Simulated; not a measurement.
Input:

Input:
```yaml
crystal:
  lattice:
    - [2.1672316088, -13.180464089, 0.0]
    - [2.1672316088, 13.180464089, 0.0]
    - [0.0, 0.0, 4.3308123848]
  atoms:
    - { symbol: Y, position: [0.1717575344, 0.8282424656, 0.75] }
    - { symbol: Y, position: [0.8282424656, 0.1717575344, 0.25] }
    - { symbol: Te, position: [0.9242655714, 0.0757344286, 0.75] }
    - { symbol: Te, position: [0.0757344286, 0.9242655714, 0.25] }
    - { symbol: Te, position: [0.5757822065, 0.4242177935, 0.75] }
    - { symbol: Te, position: [0.4242177935, 0.5757822065, 0.25] }
    - { symbol: Te, position: [0.2933436693, 0.7066563307, 0.75] }
    - { symbol: Te, position: [0.7066563307, 0.2933436693, 0.25] }
kpoints:
  mp_grid: { grid: [10, 10, 10] }
hamiltonian:
  xc: r2scan
  pseudopotentials: { kind: paw }
scf:
  occupations: { method: gaussian, width: 0.05 }
relax:
  f_tol: 0.01
  max_steps: 60
  cell: { stress_tol: 0.008 }
output: { eigenvalues: true }
```

Output (shortened):

```
basis.fft_grid_basis auto: the FFT boxes are laid along the combinations [[1, 1, 0], [0, 1, 0], [0, 0, 1]] of the cell's own vectors, 4.334, 13.357 and 4.331 Å …
Pseudopotential: Y, paw, valence charge 11
Pseudopotential: Te, paw, valence charge 16
Functional definition: r2SCAN
Crystal: 8 atoms, lattice volume = 247.420 Å³
Basis set: ecut = 500 eV, 6253 PW (Γ), FFT grids on a1+a2, a2, a3, exchange–correlation on 128×400×128 points (64 copies of the dense FFT grid, shifted against one another)
Bands: 71, of which v1, the nominal top of the filled ones, is band 59 counted from 1 (58 counted from 0)
Symmetry: 8 space group operations
Space group: Cmcm (ITA 63), of the structure as read, at distance tolerance 6.3e-5 Å
k-points: 186 of 1000
SCF 1 converged in 8 iterations: F = -49696.926162 eV  dr2 = 6.11e-8
relax step   1: F+E_penalty+E_count = -49696.92616151 eV  Δ(F+E_penalty+E_count) = +0.000e0 eV  max|allowed force component| = 1.235e-2 eV/Å  Δτ_max = 0.0000 Å  P = -0.016 GPa  Ω = 247.420 Å³  (8 SCF iters, dr2 threshold 1.00e-7 eV, accepted)
Crystal: 8 atoms, lattice volume = 246.340 Å³
Basis set: ecut = 500 eV, 6235 PW (Γ), FFT grids on a1+a2, a2, a3, exchange–correlation on 128×400×128 points (64 copies of the dense FFT grid, shifted against one another)
SCF 2 converged in 8 iterations: F = -49696.926572 eV  dr2 = 2.04e-9
relax step   2: F+E_penalty+E_count = -49696.92657154 eV  Δ(F+E_penalty+E_count) = -4.100e-4 eV  max|allowed force component| = 1.914e-2 eV/Å  Δτ_max = 0.0302 Å  P = -0.033 GPa  Ω = 246.340 Å³  energy of the carried Pulay correction = +1.512e-4 eV  (8 SCF …
Crystal: 8 atoms, lattice volume = 246.672 Å³
Basis set: ecut = 500 eV, 6243 PW (Γ), FFT grids on a1+a2, a2, a3, exchange–correlation on 128×400×128 points (64 copies of the dense FFT grid, shifted against one another)
SCF 3 converged in 7 iterations: F = -49696.926871 eV  dr2 = 9.70e-9
relax step   3: F+E_penalty+E_count = -49696.92687131 eV  Δ(F+E_penalty+E_count) = -2.998e-4 eV  max|allowed force component| = 3.535e-3 eV/Å  Δτ_max = 0.0122 Å  P = -0.008 GPa  Ω = 246.672 Å³  energy of the carried Pulay correction = +1.047e-4 eV  (7 SCF …
Crystal: 8 atoms, lattice volume = 246.627 Å³
SCF 4 converged in 6 iterations: F = -49696.926884 eV  dr2 = 2.24e-10
relax step   4: F+E_penalty+E_count = -49696.92688386 eV  Δ(F+E_penalty+E_count) = -1.255e-5 eV  max|allowed force component| = 2.254e-3 eV/Å  Δτ_max = 0.0009 Å  P = -0.004 GPa  Ω = 246.627 Å³  energy of the carried Pulay correction = +1.110e-4 eV  (6 SCF …
Crystal: 8 atoms, lattice volume = 246.586 Å³
SCF 5 converged in 6 iterations: F = -49696.926892 eV  dr2 = 5.47e-11
relax step   5: F+E_penalty+E_count = -49696.92689227 eV  Δ(F+E_penalty+E_count) = -8.408e-6 eV  max|allowed force component| = 3.075e-4 eV/Å  Δτ_max = 0.0007 Å  P =  0.000 GPa  Ω = 246.586 Å³  energy of the carried Pulay correction = +1.167e-4 eV  (6 SCF …
Crystal: 8 atoms, lattice volume = 246.586 Å³
SCF 6 converged in 6 iterations: F = -49696.926781 eV  dr2 = 1.64e-13
relax step   6: F+E_penalty+E_count = -49696.92678118 eV  Δ(F+E_penalty+E_count) = +1.111e-4 eV  max|allowed force component| = 2.984e-4 eV/Å  Δτ_max = 0.0000 Å  P =  0.000 GPa  Ω = 246.586 Å³  stress off target by 1.03e-3 GPa  SCF on the basis re-selected at …
SCF converged after 6 iterations
Stability not checked: this state was not tested for a lower state beside it, because too few of the mixer's solves of this state at the end of the SCF gave a …
Free energy (F): -49696.926781 eV
Harris-Foulkes:  -49696.926781 eV  (|F-HF|=0.00e0)
Internal energy: -49696.924597 eV  (E = F + TS)
E sigma→0 (E₀):  -49696.925689 eV
Entropy (-TS):   -0.002184 eV (-0.273 meV/atom)
Fermi energy:    9.724472 eV
--- Per-component energies (eV) ---
  E_band       = -1787.697714
  E_kinetic    = 1690.480654
  E_local      = -8560.625864  (includes V_loc(G=0)·N_el)
  E_nonlocal   = -1763.113976
  E_hartree    = 5173.253107
  E_xc         = -1029.973341
  E_vxc        = -1117.088303  (∫ρ·V_xc dr)
  E_paw        = -33802.235870  (= ΣΔE_a)
  E_vpaw       = -2448.464241  (= ΣTr[D̂ρ^β])
  E_aug_tail   = -0.000224  (compensation charges beyond the density's cutoff)
  E_vtau       = 64.608044  (kinetic-family band-sum trace: ∫τ·v_τ [+ j·A + Jᵃ·Aᵃ] dr)
  E_ewald      = -11406.110309
  E_core_change = 1.401226  (= ΣΔE_core)
  E_smearing   = -0.002184  (= −TS)
  E_closure    = 0.000000  (closes the sum)
  Σ components = -49696.926781   (vs F -49696.926781, Δ=0.00e0)
--- Forces (eV/Å), atoms counted from 1 ---
  atom   1  Y      0.00000000     0.00004036     0.00000000
  atom   2  Y      0.00000000    -0.00004036     0.00000000
  atom   3  Te     0.00000000     0.00002057     0.00000000
  atom   4  Te     0.00000000    -0.00002057     0.00000000
  atom   5  Te     0.00000000    -0.00007849     0.00000000
  atom   6  Te     0.00000000     0.00007849     0.00000000
  atom   7  Te     0.00000000     0.00029842     0.00000000
  atom   8  Te     0.00000000    -0.00029842     0.00000000
  max |Σ_I F_I| component: 0.00e0 eV/Å
--- Stress (GPa, compression-positive) ---
       -0.001032       0.000000       0.000000
        0.000000      -0.000751       0.000000
        0.000000       0.000000       0.000833
  P = ⅓ Tr σ = -0.0003 GPa (-0.003 kbar)
--- Band table (eV; the first three rows and the last of 186) ---
  k-point 0: bands = ["-34.8961", "-34.8959", "-28.4184", "-28.4183", "-28.3684", "-28.3684", "-28.3076", "-28.3075", "-28.2545", "-28.2545", "-28.1718", "-28.1714", "-28.1701", "-28.1697", "-28.1430", "-28.1427", "-28.1415", "-28.1412", "-28.1282", …
  k-point 1: bands = ["-34.8959", "-34.8957", "-28.4145", "-28.4144", "-28.3668", "-28.3668", "-28.3089", "-28.3089", "-28.2586", "-28.2586", "-28.1712", "-28.1707", "-28.1695", "-28.1690", "-28.1437", "-28.1435", "-28.1421", "-28.1419", "-28.1266", …
  k-point 2: bands = ["-34.8954", "-34.8953", "-28.4031", "-28.4030", "-28.3622", "-28.3622", "-28.3130", "-28.3130", "-28.2705", "-28.2705", "-28.1692", "-28.1689", "-28.1675", "-28.1671", "-28.1457", "-28.1455", "-28.1441", "-28.1438", "-28.1222", …
  k-point 185: bands = ["-34.8942", "-34.8942", "-28.3379", "-28.3379", "-28.3374", "-28.3374", "-28.3371", "-28.3371", "-28.3364", "-28.3364", "-28.1601", "-28.1601", "-28.1583", "-28.1583", "-28.1550", "-28.1550", "-28.1530", "-28.1530", "-28.0977", …
--- Relaxed structure (5 steps of the walk, 5 accepted, 1 SCFs on fresh bases) ---
  F+E_penalty+E_count = -49696.92678118 eV   max|allowed force component| = 2.984e-4 eV/Å   (the final SCF, on the basis selected at the relaxed cell)
  cell:  # Å, volume = 246.5860 Å³
    - [2.1625695927850344, -13.13733117981693, 0.0]
    - [2.1625695927850344, 13.13733117981693, 0.0]
    - [0.0, 0.0, 4.339714298305445]
  atoms:
    - { symbol: Y, position: [0.17145682956858216, 0.8285431704314179, 0.75] }
    - { symbol: Y, position: [0.8285431704314179, 0.17145682956858216, 0.25] }
    - { symbol: Te, position: [0.9247924239544494, 0.07520757604555056, 0.75] }
    - { symbol: Te, position: [0.07520757604555056, 0.9247924239544494, 0.25] }
    - { symbol: Te, position: [0.5750940988287232, 0.4249059011712768, 0.75] }
    - { symbol: Te, position: [0.4249059011712768, 0.5750940988287232, 0.25] }
    - { symbol: Te, position: [0.29346037298152133, 0.7065396270184787, 0.75] }
    - { symbol: Te, position: [0.7065396270184787, 0.29346037298152133, 0.25] }
```

Cost: around 30 core-minutes (rough) on shared cores.

The workflow started from a Materials Project entry (that database holds measured and hypothetical structures alike); the Crystallography Open Database copy checked does not list it. Its standing as an ambient phase is unchecked. Symmetry was held in the r²SCAN relaxation; whether a distortion lowers the energy is not shown. The run is not spin-polarised. A crystal of weakly bound layers computed without a dispersion correction: the cell and the soft elastic constants depend strongly on that. Spin–orbit coupling is left out wherever it is not named.

Potentials: the later of the program's two PAW sets.

The program is a plane-wave DFT code.
